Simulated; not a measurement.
An unnamed-code run. Input:

Unnamed-code input:
```yaml
crystal:
  lattice:
    - [0.0, 3.1231251268, 3.1231251268]
    - [3.1231251268, 0.0, 3.1231251268]
    - [3.1231251268, 3.1231251268, 0.0]
  atoms:
    - { symbol: Ba, position: [0.0, 0.0, 0.0] }
    - { symbol: F, position: [0.25, 0.25, 0.25] }
    - { symbol: F, position: [0.75, 0.75, 0.75] }
kpoints:
  mp_grid: { grid: [8, 8, 8] }
  band_path:
    path:
      - [[0.0, 0.0, 0.0], [0.5, 0.0, 0.5], [0.625, 0.25, 0.625]]  # Γ-X-U
      - [[0.375, 0.375, 0.75], [0.0, 0.0, 0.0], [0.5, 0.5, 0.5], [0.5, 0.25, 0.75], [0.5, 0.0, 0.5]]  # K-Γ-L-W-X
      - [VBM, CBM]
    npoints: 18
basis: { xc_grid: 2 }
hamiltonian:
  xc: pbe
  pseudopotentials: { paw: { folder: ./paw }, kind: paw }
scf:
  n_extra_bands: 8
  convergence: { dr2_threshold: 0.0000000001 }
  occupations: { method: fixed }
checkpoint: { write: static.run }
output:
  forces: true
  stress: true
  eigenvalues: true
  cutoff_correction: 700 eV
  dos:
    e_range: [-15.0, 12.0]
    de: 0.05
    nscf_kmesh: { grid: [12, 12, 12] }
    projected: { site_lists: { cell: [Ba, F] } }
```

Output (shortened):

```
Pseudopotentials: kind: paw
Pseudopotential: Ba, paw, valence charge 10
Pseudopotential: F, paw, valence charge 7
Functional definition: PBE
Crystal: 3 atoms, lattice volume = 60.925 Å³
Basis set: ecut = 420 eV, 1243 PW (Γ), exchange–correlation on 60×60×60 points (8 copies of the dense FFT grid, shifted against one another)
Bands: 20, of which v1, the nominal top of the filled ones, is band 12 counted from 1 (11 counted from 0)
Symmetry: 48 space group operations
Space group: Fm-3m (ITA 225), of the structure as read, at distance tolerance 3.9e-5 Å
k-points: 29 of 512
Initial density: superposition of atomic densities (chi_scale 0.1, normalization cell, long waves kept (reshape's long-wave potential 0.00 eV rms))
Initial wavefunctions: pseudopotential atomic-orbital guess
Eigensolver: davidson
Functional: x = pbe(κ = 0.804, μ = 0.2195149727645171), c = pbe(β = 0.06672455060314922)
SCF iter   1: F=—  HF=-7575.460098 eV  |F-HF|=—  |Δ(HF+E_count)|=         —  Δρ=1.42e-1  dr2=1.10e1  ethr=3.10e-3  ⟨swp⟩=4.7  Hψ=2735  notcnv=0  defer=150
all-band conjugate gradients solve this SCF's bands
preconditioner: auto → none
SCF iter   2: F=—  HF=-7573.968476 eV  |F-HF|=—  |Δ(HF+E_count)|=    1.49e0  Δρ=1.13e-1  dr2=5.08e0  ethr=3.10e-3  ⟨swp⟩=3.9  Hψ=1656  notcnv=0  defer=143
SCF iter   3: F=—  HF=-7572.545340 eV  |F-HF|=—  |Δ(HF+E_count)|=    1.42e0  Δρ=1.42e-2  dr2=1.53e-1  ethr=3.10e-3  ⟨swp⟩=2.8  Hψ=1038  notcnv=0  defer=147
SCF iter   4: F=—  HF=-7572.574613 eV  |F-HF|=—  |Δ(HF+E_count)|=   2.93e-2  Δρ=5.97e-3  dr2=1.62e-2  ethr=6.36e-4  ⟨swp⟩=2.0  Hψ=1067  notcnv=0  defer=157
SCF iter   5: F=—  HF=-7572.575620 eV  |F-HF|=—  |Δ(HF+E_count)|=   1.01e-3  Δρ=9.42e-4  dr2=3.83e-4  ethr=6.77e-5  ⟨swp⟩=3.3  Hψ=807  notcnv=0  defer=169
SCF iter   6: F=—  HF=-7572.575590 eV  |F-HF|=—  |Δ(HF+E_count)|=   2.96e-5  Δρ=8.66e-5  dr2=4.69e-6  ethr=1.60e-6  ⟨swp⟩=2.2  Hψ=995  notcnv=0  defer=169
SCF iter   7: F=—  HF=-7572.575689 eV  |F-HF|=—  |Δ(HF+E_count)|=   9.92e-5  Δρ=4.19e-5  dr2=8.33e-7  ethr=1.95e-8  ⟨swp⟩=2.0  Hψ=766  notcnv=0  defer=134
SCF iter   8: F=—  HF=-7572.575690 eV  |F-HF|=—  |Δ(HF+E_count)|=   5.33e-7  Δρ=2.65e-6  dr2=4.90e-9  ethr=3.47e-9  ⟨swp⟩=2.1  Hψ=701  notcnv=0  defer=119
SCF iter  10: F=-7572.575690 eV  HF=-7572.575690 eV  |F-HF|=1.82e-12  |Δ(HF+E_count)|=  6.73e-11  Δρ=9.67e-9  dr2=3.89e-14  ethr=1.00e-12  ⟨swp⟩=12.7  Hψ=4296  notcnv=0
SCF 1 converged in 10 iterations: F = -7572.575690 eV  dr2 = 3.89e-14
NSCF: frozen V_eff on 16 k-points
NSCF: frozen V_eff on 16 k-points
NSCF: frozen V_eff on 16 k-points
NSCF: frozen V_eff on 9 k-points
NSCF: frozen V_eff on 2 k-points
NSCF: frozen V_eff on 8 k-points
NSCF: frozen V_eff on 7 k-points
NSCF: frozen V_eff on 11 k-points
NSCF: frozen V_eff on 5 k-points
NSCF: frozen V_eff on 1 k-points
NSCF: frozen V_eff on 6 k-points
NSCF: frozen V_eff on 129 k-points
NSCF: frozen V_eff on 72 k-points
SCF converged after 10 iterations
Free energy (F): -7572.575690 eV
Harris-Foulkes:  -7572.575690 eV  (|F-HF|=1.82e-12)
Internal energy: -7572.575690 eV  (E = F + TS)
E sigma→0 (E₀):  -7572.575690 eV
Estimated correction to a cutoff of 700 eV: -0.008425 eV
Fermi energy:    2.933479 eV
--- Per-component energies (eV) ---
  E_band       = -106.512295
  E_kinetic    = 555.794393
  E_local      = -1602.280801  (includes V_loc(G=0)·N_el)
  E_nonlocal   = 267.161444
  E_hartree    = 593.896465
  E_xc         = -354.000727
  E_vxc        = -327.824404  (∫ρ·V_xc dr)
  E_paw        = -5604.838429  (= ΣΔE_a)
  E_vpaw       = -187.157258  (= ΣTr[D̂ρ^β])
  E_aug_tail   = 0.001399  (compensation charges beyond the density's cutoff)
  E_ewald      = -1428.309434
  E_smearing   =  0.000000  (= −TS)
  E_closure    =  0.000000  (closes the sum)
  Σ components = -7572.575690   (vs F -7572.575690, Δ=0.00e0)
  [band-id]    e_kinetic+e_local+e_nonlocal+2·e_hartree+e_vxc+e_vpaw+e_augmentation_tail = -106.512298   (vs E_band -106.512295, Δ=-2.99e-6)
--- Forces (eV/Å), atoms counted from 1 ---
  atom   1  Ba     0.00000000     0.00000000     0.00000000
  atom   2  F      0.00000000     0.00000000     0.00000000
  atom   3  F      0.00000000     0.00000000     0.00000000
  max |Σ_I F_I| component: 3.01e-17 eV/Å
--- Stress (GPa, compression-positive) ---
        0.002015       0.000000       0.000000
        0.000000       0.002015       0.000000
        0.000000       0.000000       0.002015
  P = ⅓ Tr σ = 0.0020 GPa (0.020 kbar)
  The stress holds the Pulay correction. Without it, at fixed plane waves, as pw.x and ABINIT print it: P = -0.2412 GPa
  The stress includes an estimate of the error left by incomplete SCF convergence (largest component 0.0000 GPa).
--- Band table (eV; the first three rows and the last of 29) ---
  k-point 0: bands = ["-20.1112", "-15.9616", "-15.9251", "-4.9740", "-4.9740", "-4.9740", "1.5245", "1.5245", "1.5245", "2.8495", "2.8495", "2.8495", "9.6636", "12.1183", "12.1183", "14.2148", "14.2148", "14.2148", "15.3850", "15.3850"]
  k-point 1: bands = ["-20.0848", "-15.9758", "-15.9575", "-5.0006", "-4.9963", "-4.9963", "1.5867", "1.5867", "1.6760", "2.7478", "2.8299", "2.8299", "10.0088", "12.1000", "12.1000", "14.0141", "14.2256", "14.2256", "15.2216", "15.4974"]
  k-point 2: bands = ["-20.0191", "-16.0520", "-15.9961", "-5.0591", "-5.0490", "-5.0490", "1.7315", "1.7315", "2.0427", "2.5391", "2.7893", "2.7893", "10.8029", "12.0794", "12.0794", "13.5703", "14.2700", "14.2700", "14.9300", "15.6786"]
  k-point 28: bands = ["-19.8539", "-16.1640", "-16.1640", "-5.3498", "-5.0834", "-5.0834", "1.7669", "2.3339", "2.5949", "2.5949", "2.6607", "2.7455", "10.4689", "12.6724", "12.7436", "12.7436", "14.8062", "15.2914", "15.2914", "15.7281"]
  band table: 20 of 20 bands, residual norms ≤ 1.0e-3 eV
```

Cost: around 11 core-seconds (rough) on shared cores.

The PBE relaxation kept the symmetry of its start. Spin–orbit coupling is left out wherever it is not named.

Potentials: the earlier of the program's two PAW sets.

The unnamed code is a plane-wave DFT program.
